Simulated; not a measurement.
Relaxed-ion elastic tensor of La₃In (Cu3Au type, Pm-3m) in GPa (Voigt order), PBE in a plane-wave PAW code; density 6.74 g/cm³, 32.73 Å³ per atom.

```
      1     2     3     4     5     6
-  ----  ----  ----  ----  ----  ----
1  58.8  27.8  27.8   0.0   0.0   0.0
2  27.8  58.8  27.8   0.0   0.0   0.0
3  27.8  27.8  58.8   0.0   0.0   0.0
4   0.0   0.0   0.0  24.5   0.0   0.0
5   0.0   0.0   0.0   0.0  24.5   0.0
6   0.0   0.0   0.0   0.0   0.0  24.5
```

Task: Is the crystal mechanically stable?

Result: Yes: the smallest eigenvalue of C is 24.5 GPa.

Task: Work out the Voigt, Reuss and Hill averages.

Result: K_V = 38.2, K_R = 38.2, K_H = 38.2; G_V = 20.9, G_R = 19.9, G_H = 20.4 GPa.

Task: Give Young's modulus, Poisson's ratio, Pugh's ratio and the universal anisotropy index.

Result: E = 9KG/(3K + G) = 51.9 GPa; ν = 0.27; K/G = 1.87 (ductile by the Pugh limit of 1.75); A_U = 5G_V/G_R + K_V/K_R − 6 = 0.25.

Task: Estimate the sound speeds and the Debye temperature.

Result: v_l = √((K + 4G/3)/ρ) = 3110 m/s, v_t = √(G/ρ) = 1740 m/s, mean 1940 m/s; Θ = (h/k)(3n/4πV)^(1/3) v_m = 180 K.

Task: Give the Zener ratio and Young's modulus along [100], [110] and [111].

Result: A = 2C44/(C11 − C12) = 1.58; 1/E = S11 − 2(S11 − S12 − S44/2)Γ with Γ = 0, 1/4, 1/3 gives 40.9, 54.0, 60.5 GPa.

The workflow started from a Materials Project entry (that database holds measured and hypothetical structures alike); the Crystallography Open Database files this formula in space group No. 221, but the cells were not matched. Whether it is the stable phase at ambient conditions was not checked. The PBE relaxation kept the symmetry of its start; of distortions, only those at the zone centre were tested. As this level gives no gap, shear constants depend on the k-mesh and smearing (Fermi–Dirac, 0.1 eV here). Scalar-relativistic: spin–orbit coupling is off unless named, which matters more the heavier the elements.

Potentials: the later of the program's two PAW sets.
